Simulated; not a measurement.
HfO₂ in space group P4_2/nmc (No. 137; Hf on 2a, O on 4d) at seven volumes, DFT-PBE with PAW potentials, shape and atoms relaxed at each. One row is withheld.

| V (Å³/atom) | P (GPa) | gap on the k-mesh (eV) |
|---|---|---|
| 10.376 | 20.94 | 4.54 |
| 10.718 | ? | ? |
| 11.060 | 5.65 | 4.68 |
| 11.402 | 0.01 | 4.68 |
| 11.744 | -4.50 | 4.68 |
| 12.086 | -8.04 | 4.70 |
| 12.428 | -10.73 | 4.72 |

Fit the shown pressures and predict the withheld one.

P = (3/2)B₀(x^(7/2) − x^(5/2))[1 + (3/4)(B′ − 4)(x − 1)] with x = (V₀/V)^(2/3). Least squares on the six rows gives V₀ = 11.403 Å³/atom, B₀ = 165 GPa, B′ = 6.33. At V = 10.718, x = 1.0422 and P = 12.42 GPa. The run itself gave 12.54 GPa.

Do the same for the gap.

A parabola in y = ln(V/V₀) gives E_g = 4.68 + (0.8)y + (-6)y² eV; at y = -0.0620 that is 4.61 eV. The run gave 4.61 eV.

This is a known high-temperature phase of the composition, computed here at zero temperature, under the pressures in the table. The PBE relaxation kept the symmetry of its start; its stability against distortions is not shown here. The run is not spin-polarised. Spin–orbit coupling is left out wherever it is not named.

Potentials: the earlier of the program's two PAW sets.
